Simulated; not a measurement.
Input:

Input:
```yaml
crystal:
  lattice:
    - [-2.0834235501, 2.0834235501, 4.7692412768]
    - [2.0834235501, -2.0834235501, 4.7692412768]
    - [2.0834235501, 2.0834235501, -4.7692412768]
  atoms:
    - { symbol: Y, position: [0.0, 0.0, 0.0] }
    - { symbol: Si, position: [0.3669329252, 0.3669329252, 0.0] }
    - { symbol: Si, position: [0.6330670748, 0.6330670748, 0.0] }
    - { symbol: Ru, position: [0.25, 0.75, 0.5] }
    - { symbol: Ru, position: [0.75, 0.25, 0.5] }
kpoints:
  mp_grid: { grid: [14, 14, 14] }
  band_path:
    path:
      - [[0.0, 0.0, 0.0], [0.0, 0.0, 0.5], [0.25, 0.25, 0.25], [0.0, 0.5, 0.0], [0.0, 0.0, 0.0], [0.5, 0.5, -0.5], [0.2977085875, 0.7022914125, -0.2977085875]]  # Γ-X-P-N-Γ-M-S
      - [[-0.2977085875, 0.2977085875, 0.2977085875], [0.0, 0.0, 0.0]]  # S_0-Γ
      - [[0.0, 0.0, 0.5], [-0.095417175, 0.095417175, 0.5]]  # X-R
      - [[0.5, 0.5, -0.095417175], [0.5, 0.5, -0.5]]  # G-M
    npoints: 12
hamiltonian:
  xc: r2scan
  pseudopotentials: { paw: { folder: ./paw }, kind: paw }
scf:
  n_extra_bands: 10
  convergence: { dr2_threshold: 0.0000000001 }
  occupations: { method: gaussian, width: 0.05 }
checkpoint: { write: metal.run }
output:
  forces: true
  stress: true
  eigenvalues: true
  cutoff_correction: 700 eV
  dos:
    e_range: [-15.0, 12.0]
    de: 0.05
    nscf_kmesh: { grid: [21, 21, 21] }
    projected: { site_lists: { cell: [Ru, Si, Y] } }
```

Output (shortened):

```
Pseudopotential: Y, paw, valence charge 11
Pseudopotential: Si, paw, valence charge 4
Pseudopotential: Ru, paw, valence charge 16
Functional definition: r2SCAN
Crystal: 5 atoms, lattice volume = 82.806 Å³
Basis set: ecut = 500 eV, 2105 PW (Γ), exchange–correlation on 180×180×180 points (64 copies of the dense FFT grid, shifted against one another)
Bands: 36, of which v1, the nominal top of the filled ones, is band 26 counted from 1 (25 counted from 0)
Symmetry: 16 space group operations
Space group: I4/mmm (ITA 139), of the structure as read, at distance tolerance 4.4e-5 Å
k-points: 244 of 2744
SCF iter   1: F=—  HF=-16927.807767 eV  |F-HF|=—  |Δ(HF+E_count)|=         —  Δρ=1.40e-1  dr2=2.58e1  dr2_τ=8.76e-1  ethr=3.10e-3  ⟨swp⟩=6.0  Hψ=37212  notcnv=0  defer=36
preconditioner: auto → Kerker (q_TF=auto, 2.517 Å⁻¹)
SCF iter   2: F=—  HF=-16924.070671 eV  |F-HF|=—  |Δ(HF+E_count)|=    3.74e0  Δρ=3.34e-2  dr2=1.11e0  dr2_τ=1.11e0  ethr=3.10e-3  ⟨swp⟩=3.1  Hψ=20321  notcnv=0  defer=859
SCF iter   3: F=—  HF=-16924.177314 eV  |F-HF|=—  |Δ(HF+E_count)|=   1.07e-1  Δρ=1.83e-2  dr2=2.34e-1  dr2_τ=7.67e-3  ethr=2.18e-3  ⟨swp⟩=2.0  Hψ=12291  notcnv=0  defer=935
SCF iter   4: F=—  HF=-16924.229353 eV  |F-HF|=—  |Δ(HF+E_count)|=   5.20e-2  Δρ=3.25e-3  dr2=9.18e-3  dr2_τ=1.95e-3  ethr=4.59e-4  ⟨swp⟩=2.8  Hψ=15069  notcnv=0  defer=935
SCF iter   5: F=—  HF=-16924.233470 eV  |F-HF|=—  |Δ(HF+E_count)|=   4.12e-3  Δρ=9.35e-4  dr2=1.25e-3  dr2_τ=6.58e-5  ethr=1.80e-5  ⟨swp⟩=2.1  Hψ=12666  notcnv=0  defer=935
SCF iter   6: F=—  HF=-16924.234025 eV  |F-HF|=—  |Δ(HF+E_count)|=   5.55e-4  Δρ=3.66e-4  dr2=2.42e-4  dr2_τ=7.19e-6  ethr=2.45e-6  ⟨swp⟩=2.0  Hψ=11022  notcnv=0  defer=935
SCF iter   7: F=—  HF=-16924.234073 eV  |F-HF|=—  |Δ(HF+E_count)|=   4.82e-5  Δρ=7.84e-5  dr2=8.42e-6  dr2_τ=2.81e-7  ethr=4.75e-7  ⟨swp⟩=2.0  Hψ=10983  notcnv=0  defer=935
SCF iter   8: F=—  HF=-16924.234076 eV  |F-HF|=—  |Δ(HF+E_count)|=   2.97e-6  Δρ=2.75e-5  dr2=1.04e-6  dr2_τ=4.75e-8  ethr=1.65e-8  ⟨swp⟩=2.0  Hψ=11873  notcnv=0  defer=935
SCF iter  11: F=-16924.234168 eV  HF=-16924.234168 eV  |F-HF|=0.00e0  |Δ(HF+E_count)|=  3.42e-10  Δρ=2.33e-7  dr2=5.01e-11  dr2_τ=2.98e-12  ethr=1.00e-12  ⟨swp⟩=11.9  Hψ=42438  notcnv=0
SCF 1 converged in 11 iterations: F = -16924.234168 eV  dr2 = 5.01e-11
NSCF: frozen V_eff on 112 k-points
NSCF: frozen V_eff on 726 k-points
SCF converged after 11 iterations
Free energy (F): -16924.234168 eV
Harris-Foulkes:  -16924.234168 eV  (|F-HF|=0.00e0)
Internal energy: -16924.231520 eV  (E = F + TS)
E sigma→0 (E₀):  -16924.232844 eV
Entropy (-TS):   -0.002648 eV (-0.530 meV/atom)
Estimated correction to a cutoff of 700 eV: -0.005382 eV
Fermi energy:    14.624555 eV
--- Per-component energies (eV) ---
  E_band       = -396.966435
  E_kinetic    = 1328.616761
  E_local      = -4621.902696  (includes V_loc(G=0)·N_el)
  E_nonlocal   = 898.497738
  E_hartree    = 1697.172070
  E_xc         = -611.323746
  E_vxc        = -818.964858  (∫ρ·V_xc dr)
  E_paw        = -10910.491599  (= ΣΔE_a)
  E_vpaw       = -629.821524  (= ΣTr[D̂ρ^β])
  E_aug_tail   = 0.001365  (compensation charges beyond the density's cutoff)
  E_vtau       = 52.262352  (kinetic-family band-sum trace: ∫τ·v_τ [+ j·A + Jᵃ·Aᵃ] dr)
  E_ewald      = -4703.872688
  E_core_change = -0.928723  (= ΣΔE_core)
  E_smearing   = -0.002648  (= −TS)
  E_closure    =  0.000000  (closes the sum)
  Σ components = -16924.234168   (vs F -16924.234168, Δ=0.00e0)
  [band-id]    e_kinetic+e_local+e_nonlocal+2·e_hartree+e_vxc+e_vpaw+e_augmentation_tail+e_vtau = -396.966724   (vs E_band -396.966435, Δ=-2.89e-4)
--- Forces (eV/Å), atoms counted from 1 ---
  atom   1  Y      0.00000000     0.00000000     0.00000000
  atom   2  Si     0.00000000     0.00000000     0.00642048
  atom   3  Si     0.00000000     0.00000000    -0.00642048
  atom   4  Ru     0.00000000     0.00000000     0.00000000
  atom   5  Ru     0.00000000     0.00000000     0.00000000
  max |Σ_I F_I| component: 3.47e-18 eV/Å
--- Stress (GPa, compression-positive) ---
       -0.008478       0.000000       0.000000
        0.000000      -0.008478       0.000000
        0.000000       0.000000      -0.001799
  P = ⅓ Tr σ = -0.0063 GPa (-0.063 kbar)
--- Band table (eV; the first three rows and the last of 244) ---
  k-point 0: bands = ["-59.5702", "-59.5268", "-29.3797", "-29.0040", "-29.0040", "-28.7693", "-28.7693", "-28.7676", "-28.7089", "-8.7362", "-8.7362", "-8.6480", "3.7528", "6.8910", "8.7481", "10.4182", "10.4182", "10.7032", "12.5244", "12.7935", "12.7935", …
  k-point 1: bands = ["-59.5691", "-59.5279", "-29.3797", "-29.0058", "-28.9913", "-28.7826", "-28.7681", "-28.7660", "-28.7103", "-8.7406", "-8.7392", "-8.6475", "3.8443", "6.9335", "8.8342", "10.2443", "10.4764", "10.8329", "12.1499", "12.6119", "13.1970", …
  k-point 2: bands = ["-59.5660", "-59.5309", "-29.3800", "-29.0109", "-28.9557", "-28.8194", "-28.7646", "-28.7617", "-28.7142", "-8.7526", "-8.7478", "-8.6462", "4.1025", "7.0519", "9.0380", "9.9707", "10.6417", "11.0603", "11.7565", "12.0230", "13.4827", …
  k-point 243: bands = ["-59.5701", "-59.5269", "-29.3986", "-29.0042", "-29.0042", "-28.7693", "-28.7693", "-28.7472", "-28.7083", "-8.7329", "-8.7329", "-8.6704", "4.9953", "5.3115", "8.8672", "10.4494", "10.4494", "10.7890", "11.8217", "12.1721", …
```

Cost: around 3 core-minutes (rough) on shared cores.

The first step of the workflow began from a Materials Project structure, measured or hypothetical; the Crystallography Open Database files this formula in space group No. 139, but the cells were not matched. Whether it is the stable phase at ambient conditions was not checked. The r²SCAN relaxation kept the symmetry of its start; its stability against distortions is not shown here. The run is not spin-polarised. Spin–orbit coupling is left out wherever it is not named.

Potentials: the earlier of the program's two PAW sets. The files were generated under PBE; for other functionals the program regenerates the frozen cores, and for LDA and PBEsol the local potential too.

The program is a plane-wave DFT code.
